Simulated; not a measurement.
## Property card for two-dimensional Pb2TiO4

Pb2TiO4:
```yaml
crystal:
  lattice:
    - [3.82743, 0.00000, 0.00000]
    - [0.00000, 3.82743, 0.00000]
    - [0.00000, 0.00000, 34.00000]
  atoms:
    - { symbol: Pb, position: [0.50000, 0.50000, 0.44285] }
    - { symbol: O, position: [0.00000, 0.00000, 0.44233] }
    - { symbol: Ti, position: [0.00000, 0.00000, 0.50000] }
    - { symbol: O, position: [0.50000, 0.00000, 0.50000] }
    - { symbol: O, position: [0.00000, 0.50000, 0.50000] }
    - { symbol: Pb, position: [0.50000, 0.50000, 0.55715] }
    - { symbol: O, position: [0.00000, 0.00000, 0.55767] }
```
Free-standing layer in the xy plane with vacuum along z and no interaction between images.

Method: DFT-r²SCAN+D4 with PAW potentials. Lattice and atoms are relaxed at this level; other levels are named.

**Structure**

```yaml
In-plane lattice: a = 3.827 Å
distance_between_the_outermost_nuclei: 3.92 Å
```

**Electronic structure**

```yaml
band_gap: 1.86 eV (indirect)
valence_band_maximum: at X (0, 1/2, 0)
conduction_band_minimum: at Γ
Ionisation potential (Kohn–Sham): 4.40 eV
Electron affinity (Kohn–Sham): 2.54 eV
Electron effective mass, in the valley at Γ: 0.46 mₑ
Hole effective mass, in the valley at X: 0.43 along x, 0.27 along y (mₑ)
Electron effective mass with spin–orbit coupling, in the valley at Γ: 0.46 mₑ
Hole effective mass with spin–orbit coupling, in the valley at X: 0.42 along x, 0.25 along y (mₑ)
Gap with spin–orbit coupling: 1.84 eV
HSE06 gap on the r²SCAN+D4 cell: 2.53 eV
HSE06 ionisation potential: 4.72 eV
```

**Charges**

```yaml
bader_charges: Pb +1.38, O -1.28 to -1.27, Ti +2.33 e
```

Space group P4/mmm (perovskite (001) sheet A2BX4). The layer was typed in or built on a layer type; whether it exists free-standing was not checked. The cell was relaxed with r²SCAN+D4 under the symmetry of its start; whether a distortion lowers the energy is not shown. The run is not spin-polarised. Scalar-relativistic: spin–orbit coupling is off unless named, which matters more the heavier the elements.

Potentials: the later of the program's two PAW sets.
